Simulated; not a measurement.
A scan (energy over volume and axial ratio; atoms clamped) gave these values. Method: PBE (plane waves to 420 eV, PAW, scalar-relativistic).

- Shear modulus C′ = (C11 − C12)/2 (fit, atoms clamped) = 88 GPa

Question: Of these crystals, all scanned alike, which one is it?
(A) CdS (zinc blende)
(B) BaF₂ (fluorite)
(C) Mg₂Si (antifluorite type, space group Fm-3m)
(D) MgO (rock salt)

Answer: D, MgO (rock salt). The others have, for the shear modulus C′ = (C11 − C12)/2: CdS 10 GPa, Mg2Si 46 GPa, BaF2 25 GPa

All were relaxed with their symmetry unable to fall. The relaxation of MgO began in P3_121 and ended in this group.

(Under strain, the slope of the energy per volume gives the stress and its curvature an elastic modulus.)
